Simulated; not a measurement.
MnSi:
```yaml
crystal:
  lattice:
    - [2.75469, 0.00000, 0.00000]
    - [0.00000, 3.49822, 0.00000]
    - [0.00000, 0.00000, 4.93242]
  atoms:
    - { symbol: Mn, position: [0.00000, 0.00000, 0.99802], spin: 1.3 }
    - { symbol: Si, position: [0.50000, 0.50000, 0.16865], spin: 0.0 }
    - { symbol: Mn, position: [0.50000, 0.00000, 0.49802], spin: -1.3 }
    - { symbol: Si, position: [0.00000, 0.50000, 0.66865], spin: 0.0 }
```

Relaxed with PBE. Special points in fractions of this cell's reciprocal vectors: Γ (0.000, 0.000, 0.000); X (0.500, 0.000, 0.000); S (0.500, 0.500, 0.000); Y (0.000, 0.500, 0.000); Z (0.000, 0.000, 0.500); U (0.500, 0.000, 0.500); R (0.500, 0.500, 0.500); T (0.000, 0.500, 0.500).

Question: List the band energies nearest the Fermi level at these points for the unnamed program at the PBE level (PAW).

Answer: In eV from the Fermi level; about four levels below and three above (degenerate sets whole), none deeper than 8.9 eV; points with the same levels are listed once.

| k | below | above |
|---|---|---|
| Γ ↑ | -1.29 -1.26 -0.70 -0.06 | 0.31 1.14 1.97 |
| X ↑ | -2.66 -1.53 -0.92 -0.19 | 0.50 0.94 1.74 |
| S ↑ | -2.47 -2.29 -1.65 -1.03 | 0.49 1.20 1.90 |
| Y ↑ | -1.15 -1.10 -0.59 -0.24 | 0.14 1.19 2.53 |
| Z ↑ | -2.22 -2.09 -0.95 -0.65 | 0.25 0.54 2.08 |
| U ↑ | -2.83 -2.78 -0.76 -0.39 | 0.72 0.99 1.82 |
| R ↑ | -1.48 -1.41 -1.35 -1.02 | 0.42 0.80 1.05 |
| T ↑ | -1.33 -1.22 -0.85 -0.43 | 0.15 0.71 4.11 |

Space group Amm2. The cell is a constructed one: a structure type filled with these elements; neither database checked (COD, Materials Project) lists it. It is not the phase usual at ambient conditions (space group No. 198). The cell lies within 0.15 Å of space group P-6m2, so the lower symmetry may be a remainder of the relaxation or due to the spin order. Symmetry was held in the PBE relaxation, as lowered by the spin order; its stability against distortions is not shown here. Spin order of the final state: antiferromagnetic, chosen from 4 collinear starts compared on coarse meshes (ties went to the first, and starts can fall back to one state), not a proven ground state. Point labels and valley counts follow the cell and symmetry of the run, lower than the named group.

Potentials: the later of the program's two PAW sets.
